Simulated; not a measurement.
Given:

NbAgO₃:
```cif
data_AgNbO3
_chemical_formula_sum 'Nb1 Ag1 O3'
_space_group_name_H-M_alt 'Pm-3m'
_space_group_IT_number 221
_space_group_name_Hall '-P 4 2 3'
_cell_length_a 3.94989
_cell_length_b 3.94989
_cell_length_c 3.94989
_cell_angle_alpha 90.000
_cell_angle_beta 90.000
_cell_angle_gamma 90.000
loop_
_atom_site_label
_atom_site_type_symbol
_atom_site_symmetry_multiplicity
_atom_site_Wyckoff_symbol
_atom_site_fract_x
_atom_site_fract_y
_atom_site_fract_z
_atom_site_occupancy
Nb1 Nb 1 a 0.00000 0.00000 0.00000 1
Ag1 Ag 1 b 0.50000 0.50000 0.50000 1
O1 O 3 d 0.00000 0.00000 0.50000 1
```

This is the PBEsol-relaxed structure.

All from the unnamed program at the PBEsol level (PAW), unless another level is named. Give the Born charges (a third of the trace).

Nb +9.77, Ag +1.58, O -3.79 e.

Predict the electronic dielectric constant ε∞ (DFPT).

7.89.

The first step of the workflow began from a Materials Project structure, measured or hypothetical; the Crystallography Open Database copy checked does not list it. COD files the formula under space group No. 57, so this cell is another polymorph or a model. Its standing as an ambient phase is unchecked. Symmetry was held in the PBEsol relaxation. At this level the phase is dynamically unstable (imaginary phonons). No spin polarisation was allowed. Spin–orbit coupling is left out wherever it is not named.

Potentials: the later of the program's two PAW sets.
